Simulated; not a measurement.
An input:

Input:
```yaml
crystal:
  lattice:
    - [2.2899999244, 0.0, 0.0]
    - [-1.1449999622, 1.9831981092, 0.0]
    - [0.0, 0.0, 3.58843]
  atoms:
    - { symbol: Be, position: [0.3333333333, 0.6666666667, 0.75] }
    - { symbol: Be, position: [0.6666666667, 0.3333333333, 0.25] }
kpoints:
  mp_grid: { grid: [16, 16, 9] }
basis: { xc_grid: 2 }
hamiltonian:
  xc: pbesol
  pseudopotentials: { kind: paw }
scf:
  occupations: { method: gaussian, width: 0.1 }
relax:
  f_tol: 0.02
  max_steps: 150
  cell: {}
output: { eigenvalues: true }
```

How many symmetry operations and irreducible k-points will the run report?

24 operations, 150 of 2304 k-points.

With a cutoff of 420 eV, how many plane waves at Γ?

311.

It took about 9 core-seconds (a rough figure) on shared server cores.

Space group P6_3/mmc (hcp (Mg type)). The PBEsol relaxation kept the symmetry of its start.

Potentials: the later of the program's two PAW sets.

The program is a plane-wave DFT code.
